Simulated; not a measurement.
Surface loss at microwave frequencies, Drude damping in the near infrared and electronic heat conduction all follow from the resistivity and the plasma energy of a metal.

The reference row is fcc Al. Frequency 100 GHz, photon energy 0.8 eV, T = 300 K, Lorenz number 2.44×10⁻⁸ WΩ/K². All rows are cubic metals, run without spin polarisation.

Where the numbers come from: resistivity, plasma energy, N(E_F): PBEsol, Boltzmann equation with harmonic phonons, 300 K, mean over directions.

Whether these are the forms stable at ambient conditions was not checked: YS (rock salt); YSe (rock salt); LaS (rock salt); LaSe (rock salt). Spin–orbit coupling is left out unless named.

Working rules: R_s = √(πfμ₀ρ) = 6.283 mΩ × √(f ρ); ħγ = ħε₀ω_p²ρ = 0.1345 meV × (ħω_p)² ρ; quality = ω/γ; κ_e = L₀T/ρ = 732/ρ.

```csv
crystal,ρ (μΩ·cm),ħω_p (eV),N(E_F) (states/eV/atom),surface resistance (mΩ),damping ħγ (meV),Drude quality,electronic κ (W/(m·K))
YS (rock salt),20,6.9,0.45,280,128,6.3,37
"fcc Al, reference",2.3,12.4,0.40,95,47.6,17,320
YSe (rock salt),30,6.4,0.50,340,165,3.1,24
LaS (rock salt),14,5.8,0.58,240,63.3,13,52
LaSe (rock salt),18,5.4,0.63,270,70.6,11,41
```

Check the column «Drude quality» against the rules: one row is wrong. Find and correct it.

The row of YSe (rock salt) shows 3.1. From its own inputs, Drude quality: 800/165 = 4.8. The other rows agree with the rules.

With the correction: By Drude quality (highest first): fcc Al (17 ± 3.2) ≈ LaS (rock salt) (13 ± 2.4) ≈ LaSe (rock salt) (11 ± 2.1), YS (rock salt) (6.3 ± 1.2) ≈ YSe (rock salt) (4.8 ± 0.91). The ± follows from allowances picked for this note (resistivity 12 %, plasma energy 4 %, 12 % for the model), carried to first order and added in quadrature; ≈ joins neighbours closer than their two ± added in quadrature. At the edge of that rule, so that a last digit could turn the call: fcc Al and LaS (rock salt); YS (rock salt) and YSe (rock salt). 0 of the 4 others clearly beat the reference on this figure.

Only phonon scattering is included, so films lose more. Interband absorption, often the larger optical loss, is outside the Drude quality. Resistivities move by up to 12 % from half the mesh. The rows are a sample of cubic metals; oxides, V to Ni (no spin in these runs) and Tl, Pb, Bi were not drawn. Limits of the draw: cubic metals without O, V to Ni, Tl, Pb or Bi. As a rule kept out of such tables: 4f compounds, open-shell compounds run without a Hubbard term, cells found unstable in the tests at hand, cells close to a higher symmetry, and runs set to a pressure or over 12 % in volume from the crystal's fullest run.
